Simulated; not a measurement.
## YNi2C2, a known structure type with other elements, at an estimated volume

```xyz
5
Lattice="0.0000 3.5272 0.0000 3.5272 0.0000 0.0000 1.7636 1.7636 -4.2327" Properties=species:S:1:pos:R:3 pbc="T T T"
Y     0.0000    0.0000    0.0000
C     1.7636    1.7636   -1.0582
C     3.5272    3.5272   -3.1745
Ni    1.7636    3.5272   -2.1163
Ni    3.5272    1.7636   -2.1163
```

Single point with r2SCAN, no spin polarisation. Cutoff 500 eV, PAW datasets, 8×8×8 Γ-centred k mesh, gaussian filling (width 0.0221 eV).

What happens at the Fermi level?

It is a metal, with about 4.8 states/eV a cell as the mean within 0.25 eV of the Fermi level, mostly Ni d (62 %), C p (21 %) and Y d (12 %).

Is the cell too large or too small?

The pressure is 2.5 GPa (compression positive), so with the atoms held at these fractions the cell would first expand. The principal stresses -0.3, -0.3, 8.1 GPa differ, so its shape would change too.

Describe some of the short contacts.

C–Ni at 2.06 Å: least valence density 0.61 e/Å³ and ELF 0.30 there. C–C at 2.12 Å: least valence density 0.49 e/Å³ and ELF 0.60 there. Y–C at 2.71 Å: least valence density 0.21 e/Å³ and ELF 0.11 there. Both are smooth PAW fields, read partly inside the augmentation spheres.

Where is the largest force?

The largest is on C3 (and as large on other atoms): 0.37 eV/Å, components (0.00, 0.00, -0.37). It makes 121° with the line to a nearest neighbour, Ni4 at 2.06 Å.

Origin: a known structure type with other elements, at an estimated volume, so it need not be a known compound. Caveats: no spin polarisation, so a magnetic state may lie lower.

Cost: the run behind this (5 atoms in its input) took 58 s (wall time) on one thread (processor not recorded). The program was a development build.
